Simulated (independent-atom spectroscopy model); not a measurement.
# Angle-resolved photoemission from 4.1 nm MoS₂ on Al₂O₃

Simulated: angle-resolved photoelectron peak ratio of a uniform film on a substrate, with effective attenuation lengths from TPP-2M inelastic mean free paths (nominal band gaps) corrected for elastic scattering by the single-scattering albedo, Dirac-Hartree-Slater cross sections, magic-angle geometry in the dipole approximation. Angles are from the surface normal. Film MoS₂ (4.49 g/cm³) on Al₂O₃ (3.95 g/cm³), photon energy 1253.6 eV, peaks Mo 3d5/2 (film) and O 1s (substrate).

Attenuation lengths: 1.76 nm for the film peak in the film, 1.31 nm for the substrate peak in the film and 1.62 nm in the substrate.

The ratio is R = R∞·[1 − exp(−d/(L_f cos θ))]/exp(−d/(L_s cos θ)), with L_f and L_s the first two lengths and R∞ = 0.5244 the ratio of the bulk signals, which holds the third.

| emission angle (°) | film/substrate ratio |
| --- | --- |
| 0 | 10.8 |
| 10 | 11.3 |
| 20 | 13.3 |
| 30 | 18.0 |
| 40 | 29.4 |
| 45 | 41.8 |
| 50 | 65.8 |
| 55 | 119 |
